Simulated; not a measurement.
TiO:
```yaml
crystal:
  lattice:
    - [0.00000, 2.12829, 2.12829]
    - [2.12829, 0.00000, 2.12829]
    - [2.12829, 2.12829, 0.00000]
  atoms:
    - { symbol: Ti, position: [0.00000, 0.00000, 0.00000] }
    - { symbol: O, position: [0.50000, 0.50000, 0.50000] }
```

Relaxed with r²SCAN.

Decompose the optical modes at the zone centre into irreducible representations, and say which are infrared and Raman allowed.

Point group m-3m: Γ_opt = T1u. Infrared: T1u. Raman: none.

Assign frequencies (DFPT, the unnamed program at the r²SCAN level (PAW)).

T1u 436 cm⁻¹.

Space group Fm-3m (rock salt). The workflow started from an entry of the Crystallography Open Database (COD), which files this formula under 2 space groups. Whether it is the stable phase at ambient conditions was not checked. The r²SCAN relaxation kept the symmetry of its start; of distortions, only those at the zone centre were tested. No spin polarisation was allowed. Without spin polarisation and U, an open-shell compound can come out a false metal. As this level gives no gap, phonon frequencies hold no LO–TO term and depend on the k-mesh and smearing (Fermi–Dirac, 0.1 eV here).

Potentials: the later of the program's two PAW sets.
